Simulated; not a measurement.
This cell of HgF2 (fluorite) is off equilibrium:

```yaml
crystal:
  lattice:
    - [0.00000, 5.45310, 5.45310]
    - [2.72655, 2.72655, 5.45310]
    - [2.72655, 2.72655, 0.00000]
  atoms:
    - { symbol: Hg, position: [0.99934, 0.00066, 0.00066] }
    - { symbol: Hg, position: [0.50066, 0.99934, 0.99934] }
    - { symbol: F, position: [0.99083, 0.75917, 0.74083] }
    - { symbol: F, position: [0.50917, 0.74083, 0.75917] }
    - { symbol: F, position: [0.99083, 0.25917, 0.24083] }
    - { symbol: F, position: [0.50917, 0.24083, 0.25917] }
```

The numbers are results of LDA (plane waves to 420 eV, PAW, scalar-relativistic), not measurements. k mesh 10×10×10 (Γ-centred), Fermi-Dirac smearing 0.05 eV. Stress and pressure are positive under compression. HgF2 was relaxed with its symmetry unable to fall. Spin-orbit coupling is left out, though Hg is heavy.

Task: What forces act on the atoms (eV/Å, Cartesian)?

Result: 
```csv
atom,Fx,Fy,Fz
Hg1,-0.294,0.000,0.000
Hg2,0.294,0.000,0.000
F3,0.000,0.387,0.000
F4,0.000,-0.387,0.000
F5,0.000,0.387,0.000
F6,0.000,-0.387,0.000
```

(For displaced atoms, the force is minus the slope of the energy, and its curvature is a force constant, which sets phonon frequencies.)
